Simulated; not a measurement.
KHgAs:
Space group P6₃/mmc (No. 194); a = b = 4.6103 Å, c = 10.2458 Å, α = β = 90.00°, γ = 120.00°

| atom | site | symmetry | x | y | z |
|---|---|---|---|---|---|
| K | 2a | -3m. | 0.0000 | 0.0000 | 0.0000 |
| Hg | 2d | -6m2 | 0.6667 | 0.3333 | 0.2500 |
| As | 2c | -6m2 | 0.3333 | 0.6667 | 0.2500 |

Relaxed with PBE.

Which orbitals make up the states near the Fermi level in plane-wave PAW PBE?

Within 0.5 eV of the Fermi level: As 4p 79 %, Hg 5d 8 %, outside the projected shells 9 %. Projections are on Löwdin-orthogonalised atomic valence shells; empty p or d shells of many metals are not among them.

Tabulate the density of states.

States/eV per cell of 6 atoms, in 0.25 eV bins, energy from the Fermi level.

```tsv
E (eV)	total	Hg 5d	As 4p	Hg 6s
-7.85	0.00	0.00	0.00	0.00
-7.60	3.39	3.05	0.31	0.02
-7.35	21.00	19.29	1.42	0.21
-7.10	39.61	38.86	0.60	0.05
-6.85	5.80	5.19	0.03	0.25
-6.60	9.28	7.87	0.13	0.31
-6.35	0.91	0.77	0.00	0.01
-6.10	0.00	0.00	0.00	0.00
-5.85	0.00	0.00	0.00	0.00
-5.60	0.00	0.00	0.00	0.00
-5.35	1.50	0.11	0.53	0.79
-5.10	4.03	0.32	1.44	2.02
-4.85	1.95	0.19	0.68	0.90
-4.60	1.44	0.15	0.49	0.63
-4.35	1.19	0.12	0.40	0.50
-4.10	0.98	0.10	0.32	0.40
-3.85	0.86	0.09	0.28	0.34
-3.60	0.74	0.07	0.23	0.29
-3.35	0.66	0.06	0.20	0.25
-3.10	0.57	0.05	0.17	0.22
-2.85	1.02	0.05	0.56	0.20
-2.60	2.00	0.05	1.37	0.17
-2.35	2.11	0.06	1.53	0.13
-2.10	2.68	0.08	1.94	0.17
-1.85	3.43	0.11	2.59	0.16
-1.60	4.39	0.15	3.47	0.15
-1.35	3.95	0.13	3.19	0.10
-1.10	4.44	0.15	3.76	0.01
-0.85	6.29	0.21	5.58	0.00
-0.60	2.46	0.11	2.19	0.00
-0.35	0.80	0.06	0.66	0.00
-0.10	0.52	0.04	0.42	0.00
0.15	0.20	0.01	0.14	0.01
0.40	0.32	0.02	0.20	0.04
0.65	0.44	0.02	0.25	0.07
0.90	0.63	0.02	0.33	0.12
1.15	1.29	0.03	0.55	0.30
1.40	4.00	0.07	1.20	0.88
1.65	5.54	0.05	1.07	0.67
1.90	4.38	0.04	0.96	0.54
2.15	3.33	0.03	0.72	0.38
2.40	3.27	0.02	0.75	0.40
2.65	3.82	0.02	0.87	0.54
2.90	2.13	0.01	0.63	0.32
3.15	1.67	0.01	0.55	0.28
3.40	1.35	0.01	0.32	0.14
3.65	1.38	0.00	0.17	0.05
3.90	3.08	0.02	0.21	0.11
4.15	3.28	0.02	0.22	0.11
4.40	3.68	0.02	0.24	0.12
4.65	4.75	0.02	0.23	0.10
```

Space group P6_3/mmc. The workflow started from a Materials Project entry (that database holds measured and hypothetical structures alike); the Crystallography Open Database files this formula in space group No. 194, but the cells were not matched. Whether it is the stable phase at ambient conditions was not checked. The PBE relaxation kept the symmetry of its start; of distortions, only those at the zone centre were tested. A small band overlap can be real or an error of a semilocal functional. Scalar-relativistic: spin–orbit coupling is off unless named, which matters more the heavier the elements.

Potentials: the later of the program's two PAW sets.
